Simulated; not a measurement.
## CmAs, relaxed from a wurtzite start to space group P6_3/mmc (read at 0.02 Å)

Method: PBE+U (U_eff = 4 eV on Cm 5f), scalar-relativistic; collinear spin; PAW, 420 eV, Γ-centred 6×6×6 mesh, 0.05 eV Gaussian smearing. The datasets are the program's generated set soft_2.

```yaml
crystal:
  lattice:
    - [5.04887, 0.00000, 0.00000]
    - [-2.52444, 4.37245, 0.00000]
    - [0.00000, 0.00000, 5.92209]
  atoms:
    - { symbol: Cm, position: [0.66667, 0.33333, 0.06260] }
    - { symbol: Cm, position: [0.33333, 0.66667, 0.56260] }
    - { symbol: As, position: [0.66667, 0.33333, 0.56260] }
    - { symbol: As, position: [0.33333, 0.66667, 0.06260] }
```

The start was a prototype's sites filled with these elements. The Crystallography Open Database lists the compound in space group Fm-3m (rock salt), so this is a trial structure.

The geometry is fixed. Moments are started on Cm in several ways. Signs follow the order of those atoms. q is the propagation vector of an order in a doubled cell, in units of this cell's reciprocal vectors; doubled cells take an equivalent mesh or are counted from a ferromagnetic run in the same cell, unless said otherwise. Energies count from the first row, the state in which the cell was relaxed.

The starts:
- ferromagnetic
- no spin polarisation
- antiferromagnetic in the cell, signs +-
- antiparallel, q = (0, 0, 1/2), signs ++--
- antiparallel, q = (0, 1/2, 0), signs ++--
- antiparallel, q = (0, 1/2, 1/2), signs ++--

**Question.** Which start ends lowest?

**Answer.** Lowest, alike within 0.5 meV/atom: ferromagnetic; antiparallel, q = (0, 1/2, 0), signs ++--, though «antiparallel, q = (0, 1/2, 1/2), signs ++--» lies within 1.3 meV/atom, too near to part.

```json
{"start": "ferromagnetic", "largest typed moment (μB)": "7.51*", "ΔE (meV/atom)": "0.0", "gap on the mesh (eV)": "metal", "P (GPa)": "0.0", "final spin moments (μB)": "Cm 6.83; As -0.12"}
{"start": "no spin polarisation", "largest typed moment (μB)": "0.00", "ΔE (meV/atom)": "4417.6", "gap on the mesh (eV)": "metal", "P (GPa)": "-0.4", "final spin moments (μB)": "none"}
{"start": "antiferromagnetic in the cell, signs +-", "largest typed moment (μB)": "7.00*", "ΔE (meV/atom)": "5.4", "gap on the mesh (eV)": "metal", "P (GPa)": "0.1", "final spin moments (μB)": "Cm 6.83, -6.83"}
{"start": "antiparallel, q = (0, 0, 1/2), signs ++--", "largest typed moment (μB)": "7.00*", "ΔE (meV/atom)": "3.2", "gap on the mesh (eV)": "metal", "P (GPa)": "0.1", "final spin moments (μB)": "Cm 6.83, -6.83; As -0.05, 0.05"}
{"start": "antiparallel, q = (0, 1/2, 0), signs ++--", "largest typed moment (μB)": "7.00*", "ΔE (meV/atom)": "0.2", "gap on the mesh (eV)": "metal", "P (GPa)": "0.1", "final spin moments (μB)": "Cm 6.84, -6.84; As -0.06, 0.06"}
{"start": "antiparallel, q = (0, 1/2, 1/2), signs ++--", "largest typed moment (μB)": "7.00*", "ΔE (meV/atom)": "1.3", "gap on the mesh (eV)": "metal", "P (GPa)": "0.1", "final spin moments (μB)": "Cm 6.84, -6.84"}
```

A star marks runs that didn't start from the typed moments alone: they went on from the state of an earlier run.

The program noted a lower state or an instability beside: antiferromagnetic in the cell, signs +-; antiparallel, q = (0, 0, 1/2), signs ++--. The lower rows of the table may be what it saw.

The row without spin polarisation prices the pairing of the open shell's electrons, in one of several fillings that the shell can take under U, not a magnetic ordering energy.

Only orders that fit these small cells were tried, so the real crystal's order may be another.

Hund's first rule gives Cm³⁺ with 7 f electrons 7 unpaired spins, a spin moment of 7 μB; the run has 6.83 μB on Cm (atomic spheres) and 7.06 f electrons on orthogonalised orbitals. The moment is close to the ion's, so in this run the shell is localised and nearly fully polarised.

These numbers lack spin–orbit coupling. Site moments are of spin, integrated over atomic spheres.

The state of the open shells isn't shown to be the lowest.

Cost: 8 of the runs behind this (inputs of 4 to 8 atoms) took 22 s to 2 min of wall time each (median 64 s), on 2 threads (processor not recorded). For example: PBE+U single point (6 runs, 4 to 8 atoms), 22 s to 2 min each; PBE+U fixed-volume relaxation (4 atoms), 68 s. The times give a sense of scale, and aren't a controlled comparison. The program was a development build.
